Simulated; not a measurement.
SnGe3 in space group I4/mmm (No. 139; Sn on 2a, Ge on 4d, Ge on 2b) at seven volumes, DFT-LDA with PAW potentials, shape and atoms relaxed at each. One row is withheld.

```csv
V (Å³/atom),P (GPa)
18.253,8.44
18.855,5.12
19.457,2.35
20.059,0.00
20.660,-1.98
21.262,?
21.864,-5.02
```

Q: Fit the shown pressures and predict the withheld one.

A: Third-order Birch–Murnaghan: P = (3/2)B₀(x^(7/2) − x^(5/2))[1 + (3/4)(B′ − 4)(x − 1)] with x = (V₀/V)^(2/3). Least squares on the six rows gives V₀ = 20.059 Å³/atom, B₀ = 71.48 GPa, B′ = 4.75. At V = 21.262, x = 0.9619 and P = -3.63 GPa. The run itself gave -3.65 GPa.

The workflow started from a Materials Project entry (that database holds measured and hypothetical structures alike); the Crystallography Open Database copy checked does not list it. Its standing as an ambient phase is unchecked. The LDA relaxation kept the symmetry of its start; phonons show weakly imaginary modes. Its formation energy is positive at this level, so it is unstable against the elements, and the imaginary modes at Γ suggest a structure held by symmetry rather than a metastable phase. Scalar-relativistic: spin–orbit coupling is off unless named, which matters more the heavier the elements.

Potentials: the later of the program's two PAW sets.
